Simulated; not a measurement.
BiPt (NiAs type)

```yaml
crystal:
  lattice:
    - [4.42671, 0.00000, 0.00000]
    - [-2.21335, 3.83364, 0.00000]
    - [0.00000, 0.00000, 5.57471]
  atoms:
    - { symbol: Bi, position: [0.33333, 0.66667, 0.25000] }
    - { symbol: Bi, position: [0.66667, 0.33333, 0.75000] }
    - { symbol: Pt, position: [0.00000, 0.00000, 0.50000] }
    - { symbol: Pt, position: [0.00000, 0.00000, 0.00000] }
```

The slice is a (-1 1 0 2) plane (indices of the conventional cell) through the point (0.333, 0.667, 0.250) (fractional), spanned by u = [110] and v = [1 -1 1] in vectors of this cell: u (4.43 Å) and v (9.48 Å, at 90° to u). It covers one period; positions are fractions (u, v).

Computed with PBE (plane waves to 420 eV, PAW, scalar-relativistic). k mesh 12×12×9. Near the nuclei the fields are pseudised (PAW); where an atom keeps semicore shells as valence, they peak there. BiPt is run without spin polarisation. BiPt was relaxed with its symmetry unable to fall. Spin-orbit coupling is left out, though Bi and Pt are heavy.

Q: Sketch the electrostatic potential energy of an electron, from the cell's mean on this plane as a map.

A: 
```tsv
v \ u	0.00	0.13	0.27	0.40	0.53	0.67	0.80	0.93
0.88	<3.0	5.2	9.8	11.3	11.5	10.9	7.9	<3.0
0.75	x	x	8.0	9.2	8.7	9.5	<3.0	x
0.62	x	x	9.3	10.5	10.3	10.5	5.3	x
0.50	4.3	7.0	10.4	11.7	11.8	11.2	9.0	5.1
0.38	x	x	6.9	10.9	11.3	9.7	<3.0	x
0.25	8.6	9.4	6.0	x	x	x	9.1	8.9
0.12	<3.0	5.2	6.4	x	x	<3.0	7.1	<3.0
0.00	x	x	<3.0	10.6	11.4	8.0	x	x
```

Values: electrostatic potential energy of an electron, from the cell's mean, in eV. Points within 1 Å of a nucleus are blanked (x), as the pseudised field means little there. Values under 3 eV are set to 3. The zero, the cell's mean, hangs on the PAW cores.
